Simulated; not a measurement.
A starting guess for ZrSe2:

```yaml
crystal:
  lattice:
    - [0.00000, 3.19362, 3.19362]
    - [3.19362, 0.00000, 3.19362]
    - [3.19362, 3.19362, 0.00000]
  atoms:
    - { symbol: Zr, position: [0.00000, 0.00000, 0.00000] }
    - { symbol: Se, position: [0.25000, 0.25000, 0.25000] }
    - { symbol: Se, position: [0.75000, 0.75000, 0.75000] }
```

What pressure does plane-wave PAW PBE find here?

10.1 GPa.

Cell and atoms are relaxed under the start's symmetry. What changes?

The volume grows by 10.2 % and the energy changes by -65 meV/atom; space group Fm-3m. Structure at the end of this first relaxation, on a coarse k-mesh:
```yaml
crystal:
  lattice:
    - [0.00000, 3.29917, 3.29917]
    - [3.29917, 0.00000, 3.29917]
    - [3.29917, 3.29917, 0.00000]
  atoms:
    - { symbol: Zr, position: [0.00000, 0.00000, 0.00000] }
    - { symbol: Se, position: [0.25000, 0.25000, 0.25000] }
    - { symbol: Se, position: [0.75000, 0.75000, 0.75000] }
```

The cell is a constructed one: a structure type filled with these elements; neither database checked (COD, Materials Project) lists it. COD files the formula under space group No. 164, so this cell is another polymorph or a model. Its standing as an ambient phase is unchecked. The cell was relaxed with PBE under the symmetry of its start; whether a distortion lowers the energy is not shown. No spin polarisation was allowed.

Potentials: the later of the program's two PAW sets.
